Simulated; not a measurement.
This run works on a generated trial structure, not on a known crystal.

Input and command of a plane-wave DFT calculation:

```yaml
crystal:
  lattice:
    - [2.11506398, -4.70902611, 0.0]
    - [2.11506398, 4.70902611, 0.0]
    - [0.0, 0.0, 6.7786831]
  atoms:
    - { symbol: Zn, position: [0.5, 0.5, 0.5] }
    - { symbol: S, position: [0.0, 0.5, 0.5] }
    - { symbol: S, position: [0.5, 0.0, 0.5] }
    - { symbol: S, position: [0.11887154, 0.88112846, 0.0] }
    - { symbol: S, position: [0.88112846, 0.11887154, 0.0] }
    - { symbol: S, position: [0.5, 0.5, 0.0] }
basis:
  ecutwfc: 420
kpoints:
  mp_grid: { grid: [4, 4, 3] }
hamiltonian:
  xc: pbe
scf:
  occupations: { method: gaussian, width: 0.2 }
  lower_state_search: "off"
output:
  forces: true
  stress: true
  eigenvalues: true
relax:
  adjacent_minimum: "off"
  f_tol: 0.08
  max_steps: 16
  cell: { stress_tol: 0.8 }
```

```bash
dft run input.yaml --threads 1 --pin off --max-ram 2560MiB --backend cpu --events-out ev --progress --plain --runs-dir out
```

Processor: Intel(R) Xeon(R) Processor @ 2.50GHz (Skylake/Cascade Lake), 1 thread, on a host shared with other jobs.

Estimate time, memory and problem size.

About 2.2 min, peak memory 0.42 GiB. It solves 27 bands at 14 k points (after reduction by symmetry) with about 2281 plane waves (on the last cell), in 68 SCF iterations over 9 ionic steps.
